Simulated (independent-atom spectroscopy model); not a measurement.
# Angle-resolved photoemission from 1.2 nm LiNbO₃ on MgO

Simulated: angle-resolved photoelectron peak ratio of a uniform film on a substrate, with effective attenuation lengths from TPP-2M inelastic mean free paths (nominal band gaps) corrected for elastic scattering by the single-scattering albedo, Dirac-Hartree-Slater cross sections, magic-angle geometry in the dipole approximation. Angles are from the surface normal. Film LiNbO₃ (4.57 g/cm³) on MgO (3.58 g/cm³), photon energy 1253.6 eV, peaks Nb 3d5/2 (film) and Mg 2s (substrate).

Attenuation lengths: 1.82 nm for the film peak in the film, 1.99 nm for the substrate peak in the film and 2.41 nm in the substrate.

The ratio is R = R∞·[1 − exp(−d/(L_f cos θ))]/exp(−d/(L_s cos θ)), with L_f and L_s the first two lengths and R∞ = 2.459 the ratio of the bulk signals, which holds the third.

```
emission angle (°)  film/substrate ratio
                 0                  2.17
                10                  2.22
                20                  2.36
                30                  2.63
                40                  3.12
                45                  3.51
                50                  4.04
                55                  4.82
```
